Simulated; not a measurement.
AgI (rock salt, Fm-3m), DFT-PBEsol with PAW potentials. The conduction-band minimum lies at X, with 3 equivalent valleys. Second derivatives d²E/dk² of the lowest band at one valley (eV·Å²), along Cartesian directions:

```
direction  d²E/dk²
---------  -------
[100]        17.18
[010]        36.08
[001]        36.08
[110]        26.63
[101]        26.63
[011]        36.05
```

**Question.** Find the principal effective masses, the density-of-states mass and the conductivity mass.

**Answer.** Off-diagonal terms follow from H_xy = H[110] − (H_xx + H_yy)/2, and m*/mₑ = 7.620 eV·Å² over each eigenvalue: 0.21, 0.21, 0.44. One valley's DOS mass (m₁m₂m₃)^(1/3) = 0.27, conductivity mass 3/(Σ 1/mᵢ) = 0.26 mₑ.

**Question.** What effective density of states Nc follows at 300 K for parabolic valleys?

**Answer.** Nc = 2.509e19 × 3 × (0.27)^(3/2) ≈ 1.1e19 cm⁻³.

This is a known high-pressure phase of the composition, computed here at zero pressure and temperature. The cell was relaxed with PBEsol under the symmetry of its start; whether a distortion lowers the energy is not shown. The run is not spin-polarised. Spin–orbit coupling is left out wherever it is not named.

Potentials: the earlier of the program's two PAW sets. The files were generated under PBE; for other functionals the program regenerates the frozen cores, and for LDA and PBEsol the local potential too.

Edges and masses are those of Kohn–Sham bands, whose gap is no quasiparticle gap.
